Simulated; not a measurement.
## IO3 in 2 geometries

Calculated by all-electron full-potential LAPW: PBE, scalar-relativistic, point nuclei, basis target 0.25 meV an atom. The k mesh is very coarse, so the numbers hold for this mesh alone. No moments are allowed, though the real material may carry them. Atoms are numbered as listed.

Cell A: IO₃ in a generated model structure, strained or displaced out of its symmetry, 17.61 Å³ an atom. Sampling: 2×2×2 (shift 0.5, 0.5, 0.5) k-points, Fermi–Dirac smearing of 0.15 eV. No spin polarisation.

```
I O
1.0
    -0.67742   -1.20953    3.86871
    -2.34787    3.38174    0.76466
    -3.51368   -1.90236   -0.95705
I O
1 3
Direct
  0.07099 0.59117 0.51368
  0.55444 0.55314 0.52796
  0.00357 0.09685 0.52467
  0.05912 0.54544 0.15046
```

Cell B: IO₃ in a generated model structure, strained or displaced out of its symmetry, 17.23 Å³ an atom. Sampling: 2×2×2 (shift 0.5, 0.5, 0.5) k-points, Fermi–Dirac smearing of 0.15 eV. No spin polarisation.

```
CELL_PARAMETERS angstrom
0.14126 3.60830 -2.09368
-0.99956 -1.80125 -3.48562
-3.95099 0.45049 0.94348
ATOMIC_POSITIONS crystal
I 0.30799 0.41837 0.56473
O 0.80657 0.42185 0.56563
O 0.30818 0.93234 0.56155
O 0.29294 0.43095 0.04964
```

Order the cells by pressure, lowest first, and give each cell's largest force.

B: 2.77 GPa, 0.18 eV/Å; A: 25.20 GPa, 21.89 eV/Å.

In full, cell A:

Forces (eV/Å): I1 (-18.868, -8.117, -4.294); O2 (-0.434, 0.253, -0.512); O3 (-0.035, -1.217, 0.044); O4 (19.337, 9.081, 4.761).

Stress tensor (GPa, compression positive), pressure 25.20 GPa:
```
61.22 31.14 16.02
31.14 12.16  7.25
16.02  7.25  2.21
```

In full, cell B:

Forces (eV/Å): I1 (-0.071, -0.165, -0.038); O2 (0.060, -0.121, 0.124); O3 (0.036, 0.118, -0.057); O4 (-0.025, 0.168, -0.028).

Stress tensor (GPa, compression positive), pressure 2.77 GPa:
```
3.96 0.08 0.63
0.08 0.21 3.11
0.63 3.11 4.15
```

Run times: of two timed runs behind this (PBE single point; inputs of 4 atoms), the shorter needed 9 s of wall time and the longer 36 s, on one thread (processor not recorded). Launch command: `dft run in.yaml --backend cpu --pin off --plain --threads 1 --events-out e.ndjson --runs-dir o`. The hosts were shared with other jobs. The program was a development build.
